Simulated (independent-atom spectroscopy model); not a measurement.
# Electron-excited X-ray lines of Li₄Ti₃Mn₂V₃O₁₆

Material: Li₄Ti₃Mn₂V₃O₁₆, density 3.761 g/cm³ (from a DFT-relaxed cell). Calculated thin-foil intensities (RBEB ionisation, xraylib yields and rates) for an ideal detector. Only a fixed set of main lines is modelled (Kα, Kβ; from Sc Lℓ, Lη, Lα, Lβ1-4,6,15, Lγ1-3; from Gd Mα and Mβ, which are rough), and Siegbahn partners within 80 eV are merged at their weighted mean. Lines under 0.5 % are left out.

Conditions: 120 keV beam, spectrum up to 10 keV.

Peaks as energy (keV) (assignment, relative intensity): 0.395 (Ti Lℓ, 3.4), 0.401 (Ti Lη, 1.2), 0.446 (V Lℓ, 3.6), 0.452 (Ti Lα1,2, 8.3), 0.454 (V Lη, 1.2), 0.458 (Ti Lβ1, 3.1), 0.511 (V Lα1,2, 14.2), 0.518 (V Lβ1, 5.0), 0.525 (O Kα1,2, 100.0), 0.529 (Ti Lβ3,4, 1.1), 0.556 (Mn Lℓ, 2.1), 0.568 (Mn Lη, 0.61), 0.590 (V Lβ3,4, 1.2), 0.637 (Mn Lα1,2, 15.8), 0.648 (Mn Lβ1, 4.9), 0.720 (Mn Lβ3,4, 0.96), 4.509 (Ti Kα1,2, 35.4), 4.932 (Ti Kβ1,3, 4.6), 4.950 (V Kα1,2, 35.3), 5.427 (V Kβ1,3, 4.7), 5.895 (Mn Kα1,2, 23.1), 6.490 (Mn Kβ1,3, 3.1).

Q: How do the shares of the listed intensity compare with the atomic fractions?

A: O: 36.6 % of the intensity, 57.1 % of the atoms; V: 23.9 % of the intensity, 10.7 % of the atoms; Ti: 21.0 % of the intensity, 10.7 % of the atoms; Mn: 18.5 % of the intensity, 7.1 % of the atoms. Ionisation cross sections and fluorescence yields differ from line to line. No peak is listed for Li (not excited, outside the range or under the cut).
